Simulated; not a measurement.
A starting guess for AlCo:

```
CELL_PARAMETERS angstrom
      4.19596     0.00000     0.00000
      0.00000     2.77734     0.00000
      0.00000     0.00000     4.28313
ATOMIC_POSITIONS crystal
  Co 0.25000 0.00000 0.81200
  Co 0.75000 0.00000 0.18800
  Al 0.25000 0.50000 0.31300
  Al 0.75000 0.50000 0.68700
```
Starting moments (μB, in the order of the atoms Co Co Al Al): 3.0 3.0 0.0 0.0.

Question: What pressure and largest force component does the unnamed program at the PBE level (PAW) find here?

Answer: -7.9 GPa and 0.96 eV/Å.

Question: Cell and atoms are relaxed under the start's symmetry. What changes?

Answer: The volume shrinks by 7.1 % and the energy changes by -159 meV/atom; space group Pm-3m (from Pmma). Structure at the end of this first relaxation, on a coarse k-mesh:
```
CELL_PARAMETERS angstrom
      4.03250     0.00000     0.00000
      0.00000     2.85188     0.00000
      0.00000     0.00000     4.03324
ATOMIC_POSITIONS crystal
  Co 0.25000 0.00000 0.74999
  Co 0.75000 0.00000 0.25001
  Al 0.25000 0.50000 0.25000
  Al 0.75000 0.50000 0.75000
```

The cell was relaxed with PBE under the symmetry of its start. The workflow began spin-polarised and lost its moments. The two Co atoms started with parallel moments; no antiferromagnetic start was tried.

Potentials: the earlier of the program's two PAW sets.
